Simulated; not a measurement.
AlNi in space group Fd-3m (No. 227; Ni on 8b, Al on 8a), a = b = c = 5.781 Å, α = β = γ = 90.00°; the cell used has 4 atoms.

Relaxed with PBEsol.

Which orbitals make up the states near the Fermi level in plane-wave PAW PBEsol?

Within 0.5 eV of the Fermi level: Ni 3d 61 %, Al 3p 26 %, outside the projected shells 5 %. Projections are on Löwdin-orthogonalised atomic valence shells; empty p or d shells of many metals are not among them.

Tabulate the density of states.

States/eV per cell of 4 atoms, in 0.25 eV bins, energy from the Fermi level.

```tsv
E (eV)	total	Ni 3d	Al 3p	Al 3s
-7.85	0.67	0.04	0.29	0.28
-7.60	0.62	0.05	0.28	0.24
-7.35	0.75	0.07	0.37	0.23
-7.10	0.63	0.06	0.34	0.16
-6.85	0.76	0.08	0.42	0.16
-6.60	1.37	0.19	0.70	0.34
-6.35	0.95	0.15	0.47	0.24
-6.10	0.76	0.14	0.37	0.19
-5.85	0.71	0.15	0.35	0.16
-5.60	1.05	0.20	0.55	0.16
-5.35	1.31	0.27	0.67	0.17
-5.10	1.29	0.33	0.62	0.18
-4.85	1.38	0.41	0.63	0.17
-4.60	1.50	0.51	0.66	0.17
-4.35	1.67	0.65	0.69	0.15
-4.10	1.97	0.87	0.77	0.13
-3.85	4.15	2.28	1.53	0.09
-3.60	3.07	1.81	1.08	0.05
-3.35	1.60	0.94	0.55	0.02
-3.10	2.86	1.87	0.66	0.02
-2.85	5.79	4.69	0.50	0.05
-2.60	12.91	11.69	0.82	0.02
-2.35	9.29	8.31	0.68	0.03
-2.10	3.34	2.88	0.34	0.00
-1.85	5.09	4.40	0.50	0.01
-1.60	1.94	1.74	0.14	0.00
-1.35	4.36	4.04	0.22	0.00
-1.10	9.75	9.18	0.30	0.12
-0.85	9.37	8.72	0.37	0.13
-0.60	3.07	2.39	0.44	0.09
-0.35	2.30	1.60	0.47	0.08
-0.10	1.88	1.17	0.49	0.07
0.15	1.58	0.88	0.48	0.07
0.40	1.34	0.66	0.46	0.07
0.65	1.13	0.49	0.43	0.06
0.90	0.94	0.36	0.39	0.06
1.15	0.78	0.26	0.35	0.05
1.40	0.63	0.18	0.30	0.05
1.65	0.76	0.21	0.25	0.13
1.90	2.53	0.68	0.43	0.77
2.15	2.46	0.54	0.57	0.71
2.40	1.73	0.35	0.37	0.51
2.65	1.57	0.29	0.41	0.41
2.90	1.56	0.26	0.48	0.36
3.15	1.60	0.24	0.61	0.30
3.40	1.90	0.25	0.79	0.28
3.65	1.69	0.21	0.76	0.19
3.90	1.89	0.19	0.87	0.22
4.15	1.57	0.14	0.69	0.18
4.40	1.56	0.13	0.69	0.15
4.65	1.52	0.11	0.65	0.14
```

The start of the workflow was typed in or built on a structure type; neither database checked (COD, Materials Project) lists it. It is not the phase usual at ambient conditions (space group No. 221). The PBEsol relaxation kept the symmetry of its start. At this level the phase is mechanically unstable. The workflow began spin-polarised and lost its moments.

Potentials: the earlier of the program's two PAW sets. The files were generated under PBE; for other functionals the program regenerates the frozen cores, and for LDA and PBEsol the local potential too.
